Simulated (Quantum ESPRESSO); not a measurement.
Field gradients of Rb$_{3}$InCl$_{6}$ from a PBE PAW density (pw.x of a modified build of Quantum ESPRESSO, JTH datasets) with the all-electron reconstruction of Petrilli and co-workers, 25 Ha, k-mesh 4×4×4 through Γ:

```xyz
10
Lattice="0.0000 5.6204 5.4534 5.6204 0.0000 5.4534 5.6204 5.6204 0.0000" Properties=species:S:1:pos:R:3 pbc="T T T"
Rb     8.4305     8.4305     8.1801
Rb     2.8102     2.8102     2.7267
Rb     5.6204     5.6204     5.4534
In     0.0000     0.0000     0.0000
Cl     2.5458     5.6204     5.4534
Cl     8.6949     5.6204     5.4534
Cl     5.6204     2.5458     5.4534
Cl     5.6204     8.6949     5.4534
Cl     5.6204     5.6204     2.4868
Cl     5.6204     5.6204     8.4201
```
The cell was made here from a computed Materials Project entry: strained by -2 % along the cube axis and by +1 % across it, atoms relaxed (PBE without dispersion, pw.x of Quantum ESPRESSO, symmetry kept). The parent is Rb3InCl6 in Fm-3m; whether this form has been observed was not checked. Stability against distortions was not tested.

Vzz is the sum of three terms, each taken along its main axis: the smooth valence density, the ions (nucleus and frozen core) with the augmentation charges of all other spheres, and the all-electron minus smooth density in the atom's own sphere. The split hangs on the datasets.  Cores are frozen. Against all-electron runs on small test molecules, this scheme's |Vzz| missed by −17 % on In, −3 to −9 % on Cl. Rb had no test against all-electron runs. Spin–orbit coupling is left out, a limit on In.

| site | smooth valence density | ions and other spheres | own sphere | Vzz (a.u.) |
|---|---|---|---|---|
| Rb2 (atom 3) | -0.025 | 0.022 | ___ | ___ |
| In (atom 4) | -0.023 | 0.023 | ___ | ___ |
| Cl1 (atoms 5, 6, 7, 8) | -0.146 | 0.224 | ___ | ___ |
| Cl2 (atoms 9, 10) | -0.164 | 0.248 | ___ | ___ |

Task: Fill in the missing entries.

Result: 
- Rb2 (atom 3), own sphere: -0.138
- Rb2 (atom 3), Vzz (a.u.): -0.142
- In (atom 4), own sphere: -0.326
- In (atom 4), Vzz (a.u.): -0.326
- Cl1 (atoms 5, 6, 7, 8), own sphere: 0.980
- Cl1 (atoms 5, 6, 7, 8), Vzz (a.u.): 1.058
- Cl2 (atoms 9, 10), own sphere: 1.056
- Cl2 (atoms 9, 10), Vzz (a.u.): 1.140
